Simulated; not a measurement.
Calculated with an electronic-structure code: CrClO, settings compared

Run with:

```bash
dft run input.yaml --threads 1 --pin off --max-ram 2560MiB --backend cpu --events-out ev --progress --plain --runs-dir out
```

The input file (plane waves):

```yaml
crystal:
  lattice:
    - [3.74149508, 0.0, 0.0]
    - [0.0, 7.93196925, 0.0]
    - [0.0, 0.0, 3.29251599]
  atoms:
    - { symbol: Cr, position: [0.0, 0.097, 0.5] }
    - { symbol: Cr, position: [0.5, 0.903, 0.0] }
    - { symbol: O, position: [0.0, 0.917, 0.0] }
    - { symbol: O, position: [0.5, 0.083, 0.5] }
    - { symbol: Cl, position: [0.0, 0.305, 0.0] }
    - { symbol: Cl, position: [0.5, 0.695, 0.5] }
  symmetry: { tolerance: 0.0003 }
kpoints:
  mp_grid: { grid: [5, 3, 6], shift: [0, 0, 0] }
magnetization:
  spin_polarized: false
scf:
  occupations: { method: fermi_dirac, width: 0.0721 }
hamiltonian:
  pseudopotentials: { kind: paw }
  xc: r2scan
basis:
  ecutwfc: 500
output:
  forces: true
  stress: true
  eigenvalues: true
```

Origin of the cell: a known structure type with other elements, at an estimated volume, so it need not be a known compound.

Output of this run (shortened):

```
SCF iter   1: F=—  HF=-10071.963353 eV  Δρ=2.50e-2  dr2=3.99e-1  dr2_τ=2.46e-1
SCF iter   2: F=—  HF=-10072.042748 eV  Δρ=1.51e-2  dr2=1.03e-1  dr2_τ=1.66e-2
SCF iter   3: F=—  HF=-10072.016527 eV  Δρ=5.20e-3  dr2=1.12e-2  dr2_τ=1.06e-3
SCF iter   4: F=—  HF=-10072.014841 eV  Δρ=1.28e-3  dr2=8.48e-4  dr2_τ=9.01e-5
SCF iter   5: F=—  HF=-10072.014750 eV  Δρ=2.87e-4  dr2=3.41e-5  dr2_τ=5.27e-6
SCF iter   6: F=—  HF=-10072.014734 eV  Δρ=6.38e-5  dr2=1.09e-6  dr2_τ=1.99e-7
SCF iter   7: F=—  HF=-10072.014735 eV  Δρ=2.11e-5  dr2=1.53e-7  dr2_τ=1.53e-8
SCF iter   8: F=-10072.014735 eV  HF=-10072.014735 eV  Δρ=7.22e-6  dr2=1.97e-8  dr2_τ=2.11e-9
SCF 1 converged in 8 iterations: F = -10072.014735 eV  dr2 = 1.97e-8
SCF converged after 8 iterations
Free energy (F): -10072.014735 eV
Harris-Foulkes:  -10072.014735 eV  (|F-HF|=7.42e-9)
Internal energy: -10071.872993 eV  (E = F + TS)
E sigma→0 (E₀):  -10071.943864 eV
Entropy (-TS):   -0.141742 eV (-23.624 meV/atom)
Fermi energy:    6.852009 eV
--- Per-component energies (eV) ---
  E_band       = -747.145150
  E_kinetic    = 1352.384641
  E_local      = -8437.838693  (includes V_loc(G=0)·N_el)
  E_nonlocal   = 309.772310
  E_hartree    = 3701.141228
  E_xc         = -625.823096
  E_vxc        = -873.494191  (∫ρ·V_xc dr)
  E_paw        = -4055.035862  (= ΣΔE_a)
  E_vpaw       = -552.130461  (= ΣTr[D̂ρ^β])
  E_aug_tail   = 0.002685  (compensation charges beyond the density's cutoff)
  E_vtau       = 51.878792  (kinetic-family band-sum trace: ∫τ·v_τ [+ j·A + Jᵃ·Aᵃ] dr)
  E_ewald      = -2315.594856
  E_core_change = -0.881350  (= ΣΔE_core)
  E_smearing   = -0.141742  (= −TS)
  Σ components = -10072.014735   (vs F -10072.014735, Δ=0.00e0)
--- Forces (eV/Å), atoms counted from 1 ---
  atom   1  Cr     0.000000    -0.317814     0.000000
  atom   2  Cr     0.000000     0.317814     0.000000
  atom   3  O      0.000000     0.564479     0.000000
  atom   4  O      0.000000    -0.564479     0.000000
  atom   5  Cl     0.000000    -0.555101     0.000000
  atom   6  Cl     0.000000     0.555101     0.000000
  max |Σ_I F_I| component: 0.00e0 eV/Å
--- Stress (GPa, compression-positive) ---
       -6.416931       0.000000       0.000000
        0.000000      -6.732703       0.000000
        0.000000       0.000000      -7.307626
  P = ⅓ Tr σ = -6.8191 GPa (-68.191 kbar)
```

The same input was run again with these changes:

1. `scf.occupations.width` 0.0721 → default; `scf.occupations.method` fermi_dirac → tetrahedron
2. `scf.n_extra_bands` default → 32; `kpoints.mp_grid.shift` [0, 0, 0] → [0.5, 0.5, 0.5]
3. `basis.ecutwfc` 500 → "33.1 Ry"
4. `scf.mixing.algorithm` default → msr1; `scf.mixing.beta` default → 0.5; `scf.mixing.ndim` default → 16; `scf.initial_density.chi_scale` default → 0.3

| run | end | SCF iterations | P (GPa) | max force component (eV/Å) | gap on mesh (eV) | moment (μB) | ΔE(σ→0) (meV/atom) |
| --- | --- | --- | --- | --- | --- | --- | --- |
| base | converged | 8 | -6.82 | 0.564 | none | – | 0 |
| 1 | converged | 9 | -6.97 | 0.603 | none | – | -1.65 |
| 2 | converged | 9 | -6.55 | 0.766 | none | – | 12.15 |
| 3 | converged | 8 | -6.80 | 0.564 | none | – | 1.06 |
| 4 | converged | 14 | -6.82 | 0.565 | none | – | 0.00 |

Energies are compared only where functional, datasets, charge and starting cell are the same.

Caveats of the base run: no spin polarisation, so a magnetic state may lie lower; the k mesh is coarse if the cell is a metal.

Run 1: forces and stress under tetrahedra may miss the slope of the energy.
Run 3: the cutoff lies below the datasets' advice.

The base run took 13 s of wall time on 1 CPU thread(s) of a shared host, from the program's own first density.
